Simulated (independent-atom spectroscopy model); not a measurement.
Simulated ion backscattering from a thin film (Rutherford cross sections with L'Ecuyer screening, mean atomic weights, no energy loss or resonances); ideal resolution, and atoms about as light as the ion give no peak. Conditions: 2 MeV ⁷Li ions, scattering angle 160°.

Question: Which composition gives this spectrum?

```tsv
energy (keV)	relative intensity
712	3.6
1225	31.6
1685	100.0
```

In this model the signal per atom, relative to the largest, is 0.0358 for the peak at 712, 0.158 for the peak at 1225, 1.00 for the peak at 1685.

A. TbAlFe₂
B. TbAl₆Fe₆
C. TbAl₈Fe₄
D. TbAl₄Fe₈

Answer: A. Assignments: 712 Al, 1225 Fe, 1685 Tb. Intensity over signal per atom gives Al 3.6/0.0358 ≈ 100, Fe 31.6/0.158 ≈ 200, Tb 100.0/1.00 ≈ 100, in the ratio 1 : 2 : 1.
